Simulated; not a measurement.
**Question.** Ga in space group Cmcm (No. 63; Ga on 8g) is relaxed with DFT-LDA with PAW potentials. What lattice parameters of the conventional cell result?

**Answer.** a = 7.538 Å, b = 4.512 Å, c = 4.504 Å.

**Question.** Give the free coordinates with the occupied sites.

**Answer.** In one choice of origin and axes:

```csv
atom,site,symmetry,x,y,z
Ga,8g,..m,0.1626,0.1713,0.2500
```

The workflow started from a Materials Project entry (that database holds measured and hypothetical structures alike); the Crystallography Open Database files this formula in space group No. 63, but the cells were not matched. It is not the phase usual at ambient conditions (space group No. 64). Symmetry was held in the LDA relaxation; whether a distortion lowers the energy is not shown. Axis ratios of metals converge slowly with the k-mesh, so a and c are less sure than the volume.

Potentials: the earlier of the program's two PAW sets. The files were generated under PBE; for other functionals the program regenerates the frozen cores, and for LDA and PBEsol the local potential too.
